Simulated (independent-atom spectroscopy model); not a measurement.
Data sheet for In₂O₃ from an independent-atom model

Density 7.18 g/cm³ (nominal value); formula mass 278 g/mol; mass fractions In 82.7 %, O 17.3 %.

**Core-loss edges.** Calculated core-loss signals from Born partial cross sections, each subshell integrated from its own tabulated edge; fine structure, white lines and giant resonances are missing. Listed are K, p, d and f edges from 35 to 3200 eV; where a pair is split by more than 0.35 of the window only the lower edge is given, and overlap of windows is ignored.

Conditions: 200 keV beam, collection semi-angle 10 mrad, window 100 eV.

```tsv
edge (eV)	assignment	relative intensity	cross section (b)
74	In N2,3	100.0	24600
444	In M4,5	41.7	10300
532	O K	8.1	1320
665	In M3	3.0	736
```

**Photoelectron survey.** Simulated survey. Each area is atoms × Dirac-Hartree-Slater cross section × dipole angular factor (unpolarised light) × TPP-2M mean free path, with flat transmission and tabulated elemental binding energies, so there are no chemical shifts. The TPP-2M gap parameter is 2.9 eV. Listed are full shells bound by more than 14 eV, with kinetic energy above 150 eV and area above 1 % of the strongest (a doublet is listed only if both partners pass the cuts on binding and kinetic energy, and then whole if its stronger partner passes 1 %); Auger lines and the 2s levels of N, O and F are left out, and shallow levels are bands in real solids.

Conditions: photon energy 1253.6 eV, 60° between source and analyser.

Peaks as binding energy (eV) (assignment, relative intensity): 16.9 (In 4d5/2, 13.6), 17.7 (In 4d3/2, 9.5), 73.5 (In 4p, 21.6), 122.9 (In 4s, 6.3), 443.9 (In 3d5/2, 100.0), 451.4 (In 3d3/2, 68.4), 532.0 (O 1s, 31.6), 665.3 (In 3p3/2, 46.1), 703.2 (In 3p1/2, 21.1), 827.2 (In 3s, 13.2).

**Electron mean free paths.** Calculated: TPP-2M for λ, Dirac partial waves of free atoms for elastic scattering, and the effective attenuation length L = λ(1 − 0.738 ω), ω being the single-scattering albedo. The TPP-2M gap parameter is 2.9 eV. Both formulas are extrapolated above 2 keV.

TPP-2M valence count per formula unit: 24; free-electron plasmon energy 22.7 eV.

| energy (eV) | inelastic λ (nm) | elastic (nm) | transport (nm) | albedo | attenuation length (nm) |
| --- | --- | --- | --- | --- | --- |
| 200 | 0.635 | 0.422 | 1.12 | 0.361 | 0.465 |
| 1000 | 1.82 | 0.962 | 5.02 | 0.266 | 1.46 |
| 1200 | 2.09 | 1.07 | 6.30 | 0.249 | 1.71 |
| 1840 | 2.91 | 1.36 | 10.9 | 0.211 | 2.46 |
| 1900 | 2.99 | 1.39 | 11.3 | 0.209 | 2.53 |
| 3000 | 4.31 | 1.83 | 21.2 | 0.169 | 3.77 |
| 5000 | 6.54 | 2.52 | 44.3 | 0.129 | 5.92 |
| 10000 | 11.7 | 3.97 | 126 | 0.085 | 11.0 |

**X-ray optical constants.** With n = 1 − δ + iβ, δ and β are computed by summing Henke factors over the formula unit; they are rough near edges. The attenuation length counts photoabsorption alone, and no critical angle is given where β exceeds 0.3 δ.

```csv
hν (eV),δ,β,attenuation length (μm),critical angle (°)
91.84,7.943e-02,6.746e-02,0.0159,–
157,2.634e-02,3.606e-03,0.174,13.2
392.4,3.207e-03,8.221e-04,0.306,4.59
1253.6,7.498e-04,2.444e-04,0.322,–
1486.7,5.434e-04,1.381e-04,0.481,1.89
1610,4.654e-04,1.058e-04,0.579,1.75
2690,1.644e-04,1.816e-05,2.02,1.04
4510.8,5.943e-05,1.349e-05,1.62,0.625
5414.7,4.370e-05,7.057e-06,2.58,0.536
9251.7,1.535e-05,9.898e-07,10.8,0.317
23700,2.275e-06,2.888e-08,144,0.122
```

The total electron density is 1.90 per Å³.

**Photoelectron survey.** Peak areas are calculated for a homogeneous solid (computed cross sections, dipole angular factors, TPP-2M paths, tabulated binding energies of the elements, no chemical shifts). The TPP-2M gap parameter is 2.9 eV. Listed are full shells bound by more than 14 eV, with kinetic energy above 150 eV and area above 1 % of the strongest (a doublet is listed only if both partners pass the cuts on binding and kinetic energy, and then whole if its stronger partner passes 1 %); Auger lines and the 2s levels of N, O and F are left out, and shallow levels are bands in real solids.

Conditions: photon energy 1486.7 eV, 54.7° between source and analyser.

```
binding energy (eV)  assignment  relative intensity
               16.9    In 4d5/2                13.2
               17.7    In 4d3/2                 9.2
               73.5       In 4p                23.5
              122.9       In 4s                 7.0
              443.9    In 3d5/2               100.0
              451.4    In 3d3/2                68.7
              532.0        O 1s                31.2
              665.3    In 3p3/2                57.8
              703.2    In 3p1/2                27.5
              827.2       In 3s                17.7
```

**X-ray fluorescence.** Calculated with the Sherman equation for a thick sample under monochromatic light: primary fluorescence only, ideal detector. Only a fixed set of main lines is modelled (Kα, Kβ; from Sc Lℓ, Lη, Lα, Lβ1-4,6,15, Lγ1-3; from Gd Mα and Mβ, which are rough), and Siegbahn partners within 80 eV are merged at their weighted mean. Lines under 1 keV or 0.3 % are left out.

Conditions: 59.54 keV photons, incidence 60°, take-off 40° from the surface.

| energy (keV) | assignment | relative intensity | depth (μm) |
| --- | --- | --- | --- |
| 24.002 | In Kα2 | 52.4 | 62 |
| 24.210 | In Kα1 | 100.0 | 63 |
| 27.263 | In Kβ1,3 | 34.6 | 79 |
| 27.863 | In Kβ2 | 6.6 | 82 |

The depth is the 1/e sampling depth of each line in this geometry.

**X-ray optical constants.** Computed refractive index n = 1 − δ + iβ (Henke tables, independent atoms, no near-edge structure). The attenuation length counts photoabsorption alone, and no critical angle is given where β exceeds 0.3 δ.

| hν (eV) | δ | β | attenuation length (μm) | critical angle (°) |
| --- | --- | --- | --- | --- |
| 91.84 | 7.943e-02 | 6.746e-02 | 0.0159 | – |
| 392.4 | 3.207e-03 | 8.221e-04 | 0.306 | 4.59 |
| 524.9 | 1.311e-03 | 1.949e-03 | 0.0965 | – |
| 584 | 1.663e-03 | 1.915e-03 | 0.0882 | – |
| 676.8 | 1.484e-03 | 1.508e-03 | 0.0967 | – |
| 930 | 1.225e-03 | 6.531e-04 | 0.162 | – |
| 1880 | 3.425e-04 | 6.265e-05 | 0.838 | 1.50 |
| 2984.3 | 1.316e-04 | 1.257e-05 | 2.63 | 0.929 |
| 4510.8 | 5.943e-05 | 1.349e-05 | 1.62 | 0.625 |
| 6930.3 | 2.729e-05 | 2.880e-06 | 4.94 | 0.423 |

The total electron density is 1.90 per Å³.

**Electron-excited X-ray lines.** Line intensities are computed for a thin foil, without absorption or detector efficiency. Only a fixed set of main lines is modelled (Kα, Kβ; from Sc Lℓ, Lη, Lα, Lβ1-4,6,15, Lγ1-3; from Gd Mα and Mβ, which are rough), and Siegbahn partners within 80 eV are merged at their weighted mean. Lines under 0.5 % are left out.

Conditions: 300 keV beam, spectrum up to 10 keV.

```csv
energy (keV),assignment,relative intensity
0.525,"O Kα1,2",73.1
2.905,In Lℓ,3.7
3.112,In Lη,1.1
3.286,"In Lα1,2",100.0
3.487,In Lβ1,39.2
3.559,"In Lβ3,4",10.2
3.608,In Lβ6,0.74
3.714,"In Lβ2,15",11.0
3.922,In Lγ1,4.4
4.160,"In Lγ2,3",2.0
```
